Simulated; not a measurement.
According to DFT-LDA with PAW potentials, InP in the wurtzite structure (P6_3mc) relaxes to a = 4.111 Å, c = 6.753 Å. In has 4 nearest neighbours from 2.52 Å (tetrahedral); P has 4 nearest neighbours from 2.52 Å (tetrahedral). Its formation energy from the elements is -0.21 eV/atom, with no fitted shifts.

It is gapped at this level: 0.64 eV (direct). The valence maximum lies at Γ and the conduction minimum at Γ. The electron mass is 0.050, 0.055, 0.055 mₑ (principal values).

The bulk modulus is 70.9 GPa. Without the LO–TO term the highest mode at Γ lies at 334 cm^-1.

The workflow started from a Materials Project entry (that database holds measured and hypothetical structures alike); the Crystallography Open Database copy checked does not list it. It is not the phase usual at ambient conditions (space group No. 216). The LDA relaxation kept the symmetry of its start; of distortions, only those at the zone centre were tested. The references are the lowest solids computed at this level, not always the standard phases. Spin–orbit coupling is left out wherever it is not named.

Potentials: the later of the program's two PAW sets.
